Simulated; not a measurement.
Data:

CdTe:
```yaml
crystal:
  lattice:
    - [4.58346, 0.00000, 0.00000]
    - [-2.29173, 3.96939, 0.00000]
    - [0.00000, 0.00000, 7.51527]
  atoms:
    - { symbol: Cd, position: [0.33333, 0.66667, 0.00027] }
    - { symbol: Cd, position: [0.66667, 0.33333, 0.50027] }
    - { symbol: Te, position: [0.33333, 0.66667, 0.37473] }
    - { symbol: Te, position: [0.66667, 0.33333, 0.87473] }
```

This is the PBEsol-relaxed structure. Cartesian axes are those of the cell as given.

Task: All from PBEsol in a plane-wave PAW code, unless another level is named. Predict the electron effective mass.

Result: 0.056, 0.060, 0.060 mₑ (principal values).

Task: Give the formation energy from the elements (no fitted shifts).

Result: -378 meV/atom.

Task: Predict the gap with spin–orbit coupling.

Result: 0.41 eV.

Task: What about the hole effective mass with spin–orbit coupling?

Result: 0.071, 0.071, 1.1 mₑ (principal values).

Task: Predict the hole effective mass, band 1 of 2 at the edge.

Result: 1.2 along x, 1.2 along z (mₑ).

Task: And the valence-band maximum?

Result: at Γ.

Space group P6_3mc (wurtzite). The first step of the workflow began from a Materials Project structure, measured or hypothetical; the Crystallography Open Database copy checked does not list it. It is not the phase usual at ambient conditions (space group No. 216). The cell was relaxed with PBEsol under the symmetry of its start; whether a distortion lowers the energy is not shown. The references are the lowest solids computed at this level, not always the standard phases. Scalar-relativistic: spin–orbit coupling is off unless named, which matters more the heavier the elements.

Potentials: the earlier of the program's two PAW sets. The files were generated under PBE; for other functionals the program regenerates the frozen cores, and for LDA and PBEsol the local potential too.
